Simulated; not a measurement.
## How much do the gradients of La7Pt3 depend on the method?

Cell: a Materials Project structure (computed, not necessarily an observed phase).

Space group P6_3mc (No. 186); a = 10.3427, c = 6.6220 Å, γ = 120.00°.

| site | Wyckoff | site symmetry | x | y | z |
| --- | --- | --- | --- | --- | --- |
| La1 | 2b | 3m. | 0.6667 | 0.3333 | 0.4648 |
| La3 | 6c | .m. | 0.2531 | 0.1265 | 0.2447 |
| La9 | 6c | .m. | 0.0727 | 0.5364 | 0.4359 |
| Pt | 6c | .m. | 0.6232 | 0.8116 | 0.1954 |

One atom of each set is listed.

First run. Computed with an electronic-structure code: DFT, PBE, plane waves and PAW, scalar-relativistic, 420 eV cutoff, Γ-centred 4×4×5 k-points, Fermi–Dirac smearing 0.05 eV.

```
site  V_zz (10²¹ V/m²)     η
 La1             -6.94  0.00
 La3              9.70  0.38
 La9              8.67  0.84
  Pt              21.4  0.73
```

Second run. The same atoms and settings, except that the functional is r2SCAN and the cutoff is 500 eV.

Task: What does the second run give?

Result: 

| site | V_zz | η | change of V_zz |
| --- | --- | --- | --- |
| La1 | -8.18 | 0.00 | -1.24 |
| La3 | 9.68 | 0.29 | -0.02 |
| La9 | 8.52 | 0.90 | -0.15 |
| Pt | 25.2 | 0.73 | +3.87 |

The largest change of V_zz is on Pt, from 21.4 to 25.2. In per cent, |V_zz| changes by -2 to +18 on La, +18 on Pt (all sites that start above 2).

The run finds no gap above 0.1 eV (a metal, or nearly one), so the gradients can move by 10 % or more with the k-mesh. Spin–orbit coupling is left out, which by the program's warning shifts gradients at and beside heavy atoms such as Pt by some per cent, and by up to a factor of two.
For the second run: With these PAW files V_zz is typically within 2 to 3 % of all-electron values, but misses above 10 % occur on Pt.

Timing: of two timed runs behind this (inputs of 20 atoms), the shorter took 3.1 min of wall time and the longer 5.7 min, on 2 threads of Arm Neoverse V1. Launch command: `dft run input.yaml --threads 2 --pin off --max-ram 5120MiB --backend cpu --events-out ev --progress --plain --runs-dir out`. The hosts were shared, and the program was a development build.
